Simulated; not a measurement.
## Which starts lead to the lowest Hf5O3 cell?

The calculation used DFT PBE, scalar-relativistic, plane waves, PAW. The screen uses 420 eV, coarse Γ-centred meshes (up to 0.6 Å⁻¹ on the start cell), Gaussian smearing of 0.2 eV, tolerances of 0.08 eV/Å and 0.8 GPa and 16 steps at most, with the symmetry of each start kept. No spin polarisation. Energies are free energies per atom, good to about 0.1 eV/atom between metallic cells, end volumes are rough, and groups of ends are read at 0.1 Å.

The candidates are structure types from databases with the species swapped, cells proposed by chemical analogy and random cells on Wyckoff sites, with guessed sizes. Not shown: 1 further candidate, unfinished, in doubt or set aside.

```tsv
#	made from	sites	V start (Å³/atom)
1	Zn5Pd3 cell (P4/mmm)	Hf 2g, 2g, 1c; O 2h, 1d	14.9
2	Ti3Al5 cell (P4/mmm)	Hf 4i, 1a; O 1b, 1c, 1d	16.4
3	random sites (P6/mmm)	Hf 4h, 1b; O 2d, 1a	18.2
4	proposed by analogy (P6_3/mcm)	Hf 6g, 4d; O 6g	14.9
5	proposed by analogy (R-3m)	Hf 6c, 3a, 6c; O 3b, 6c	14.9
6	proposed by analogy (C2/m)	Hf 4i, 4i, 2a; O 4i, 2b	14.9
7	random sites (P-62m)	Hf 2e, 3f; O 3f	18.9
8	Ce3Pd5 cell (P-62m)	Hf 3f, 2c; O 3g	16.3
9	proposed by analogy (R-3m)	Hf 6c, 3a, 6c; O 6c, 3b	14.9
10	random sites (P6/mmm)	Hf 1b, 2d, 2c; O 3g	17.0
11	Ga3Pt5 cell (Cmmm)	Hf 4e, 2b, 4h; O 4j, 2a	13.6
12	random sites (P6/mmm)	Hf 2e, 2d, 1a; O 3f	17.2
13	random sites (P-4m2)	Hf 2g, 2f, 1a; O 1b, 2e	18.3
14	Ti3Al5 cell (Pmmm)	Hf 1c, 1a, 1f, 2s; O 2r, 1h	16.4
15	proposed by analogy (I4/mcm)	Hf 4c, 16l; O 8h, 4a	14.9
16	random sites (P-3m1)	Hf 2d, 3f; O 2d, 1a	17.0
17	random sites (P6/mmm)	Hf 2d, 3f; O 3g	19.3
18	random sites (P6/mmm)	Hf 2c, 3g; O 3f	18.6
19	random sites (P4mm)	Hf 4f, 1a; O 1b, 1a, 1b	15.0
20	random sites (P6/mmm)	Hf 3g, 2c; O 2e, 1a	18.3
21	Yb3Si5 cell (P-62m)	Hf 2d, 3g; O 3f	18.8
22	random sites (P-62m)	Hf 2d, 2c, 1a; O 3f	16.8
23	random sites (Pm-3m)	Hf 3d, 1a, 1b; O 3c	15.8
24	Li3Mg5 cell (I4/mmm)	Hf 8f, 2a; O 4c, 2b	20.9
25	Fe5Co3 cell (Im-3m)	Hf 2a, 8c; O 6b	15.1
```

Q: Which candidates end lowest after the short relaxation, and how do the others rank?

A: The lowest end has space group C2/m (No. 12) and 14.8 Å³/atom; only candidate 6 reaches it. The lowest start before relaxing, candidate 6, is that one. 2 other ends lie within 0.1 eV/atom of it, so the top isn't resolved yet.

```csv
#,E start (eV/atom),E end (eV/atom),end group,V end (Å³/atom),finished,same end as
6,0.03,0.00,C2/m,14.8,yes,-
9,0.07,0.02,R-3m,14.8,yes,-
5,0.13,0.09,R-3m,14.8,yes,-
15,0.99,0.38,I4/mcm,15.8,yes,-
18,1.49,0.43,P6/mmm,24.1,yes,-
17,1.06,0.43,P6/mmm,24.1,yes,18
11,1.59,0.62,Cmmm,16.1,stopped early,-
1,1.28,0.64,P4/mmm,14.9,yes,-
22,2.48,0.88,P-62m,23.3,yes,-
8,2.26,0.89,P-62m,19.6,yes,-
21,3.77,0.90,P-62m,19.4,yes,8
14,1.64,0.91,Pmmm,17.8,stopped early,-
4,1.16,1.00,P6_3/mcm,17.1,yes,-
7,8.42,1.04,P-62m,26.7,yes,-
23,1.15,1.15,Pm-3m,16.0,yes,-
2,1.78,1.21,P4/mmm,15.6,yes,-
3,1.59,1.38,P6/mmm,17.6,yes,-
16,4.49,1.39,P-3m1,22.5,yes,-
25,1.40,1.39,Im-3m,15.6,yes,-
24,1.92,1.39,Im-3m,15.7,yes,25
19,5.22,1.68,P4mm,22.8,stopped early,-
10,3.69,1.74,P6/mmm,29.4,yes,-
12,2.52,1.76,P6/mmm,20.8,yes,-
20,2.39,2.33,P6/mmm,17.5,yes,-
13,3.86,2.45,P4/mmm,24.5,yes,-
```

Energies count from the lowest end; groups are read at 0.1 Å. Cells stopped early, at the step cap or the time limit, are upper bounds. Ends are matched loosely, so a merged end can be a slightly distorted copy, and ends listed apart can be strained forms of one structure.

Spin–orbit coupling, which can matter for Hf, is left out. The runs shown took about 51 CPU minutes on Intel(R) Xeon(R) Platinum 8488C (Sapphire Rapids), a shared host. Some types were kept out of the candidates beforehand, so the set may lack a known form.
